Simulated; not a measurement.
SiO2 (space group Fd-3m)

Space group Fd-3m, origin choice 1 (No. 227); a = 7.4013 Å, b = 7.4013 Å, c = 7.4013 Å, α = 90.00°, β = 90.00°, γ = 90.00°

```csv
atom,site,symmetry,x,y,z
Si,8a,-43m,0.0000,0.0000,0.0000
O,16c,.-3m,0.1250,0.1250,0.1250
```
(The calculation used a cell of 6 atoms; values per cell refer to that cell.)

Grid over V/V₀ and (c/a)/(c/a)₀, subscript 0 meaning the relaxed cell; the conventional c axis lies along z; no internal relaxation.

Computed with r2SCAN (plane waves to 500 eV, PAW, scalar-relativistic). k mesh 8×8×8 (Γ-centred), Fermi-Dirac smearing 0.05 eV. E stands for the smeared free energy. SiO2 was relaxed with its symmetry unable to fall. This is a high-temperature form of SiO2.

Changes of ΔE (meV/atom) from the point V/V₀ = 1.000, (c/a)/(c/a)₀ = 1.000 when one coordinate moves alone (two changes are said to add if the coupling is within 5 % of the smaller one, nearly so within 20 %):

| point | change |
|---|---|
| V/V₀ = 1.000, (c/a)/(c/a)₀ = 0.960 | 3.53 |
| V/V₀ = 1.000, (c/a)/(c/a)₀ = 0.973 | 1.57 |
| V/V₀ = 1.000, (c/a)/(c/a)₀ = 0.987 | 0.39 |
| V/V₀ = 0.920, (c/a)/(c/a)₀ = 1.000 | 60.91 |
| V/V₀ = 0.947, (c/a)/(c/a)₀ = 1.000 | 25.84 |
| V/V₀ = 0.973, (c/a)/(c/a)₀ = 1.000 | 6.18 |
| V/V₀ = 1.027, (c/a)/(c/a)₀ = 1.000 | 5.66 |
| V/V₀ = 1.053, (c/a)/(c/a)₀ = 1.000 | 21.69 |
| V/V₀ = 1.080, (c/a)/(c/a)₀ = 1.000 | 46.83 |
| V/V₀ = 1.000, (c/a)/(c/a)₀ = 1.013 | 0.39 |
| V/V₀ = 1.000, (c/a)/(c/a)₀ = 1.027 | 1.57 |
| V/V₀ = 1.000, (c/a)/(c/a)₀ = 1.040 | 3.54 |

Q: What is the change at V/V₀ = 1.080, (c/a)/(c/a)₀ = 1.040, where both move, and how far is it from the sum?

A: The sum of the single changes is 46.83 + (3.54) = 50.37; the calculation gives 51.26, so the coupling contributes 0.89 (over 20 % of the smaller single change, not additive).

Q: Do the two effects add at V/V₀ = 0.947, (c/a)/(c/a)₀ = 0.960? Give the computed change.

A: The sum of the single changes is 25.84 + (3.53) = 29.37; the calculation gives 28.58, so the coupling contributes -0.79 (over 20 % of the smaller single change, not additive).

(A scan under strain: stresses follow from slopes of the energy per volume, elastic moduli from its curvatures.)
